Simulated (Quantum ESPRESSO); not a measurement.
**NaCl (Fm-3m) under strain**

```yaml
crystal:
  lattice:
    - [0.00000, 2.79406, 2.79406]
    - [2.79406, 0.00000, 2.79406]
    - [2.79406, 2.79406, 0.00000]
  atoms:
    - { symbol: Na, position: [0.00000, 0.00000, 0.00000] }
    - { symbol: Cl, position: [0.50000, 0.50000, 0.50000] }
```
The cell was made here from a computed Materials Project entry: atoms relaxed in the unchanged cell (PBE without dispersion, pw.x of a modified build of Quantum ESPRESSO, symmetry kept). The parent is NaCl in Fm-3m. Stability against distortions was not tested.

The last row's change in full: strained by +2 % along the cube axis and by -1 % across it, atoms relaxed (PBE, pw.x of Quantum ESPRESSO); the other rows go along the same path.

Method: field gradients by a PBE PAW density (pw.x of Quantum ESPRESSO, JTH datasets) with the all-electron reconstruction of Petrilli and co-workers, 30 Ha, k-mesh 7×7×7 through Γ. Values are those of the named site's first atom. Cores are frozen. Against all-electron runs on small test molecules, this scheme's |Vzz| missed by −3 to −9 % on Cl. Na had no test against all-electron runs.

```
axial strain (%)  Vzz Na (a.u.)  Vzz Cl (a.u.)
----------------  -------------  -------------
-2                       -0.031         -0.010
-1                       -0.015         -0.005
0                         0.000          0.000
+1                        0.015          0.005
+2                        0.029          0.008
```

As single numbers, gradients under 0.02 a.u. lie near what cutoff and mesh leave (some 0.003 a.u. in our sweeps); these rows share cutoff and mesh counts, so their differences are steadier.
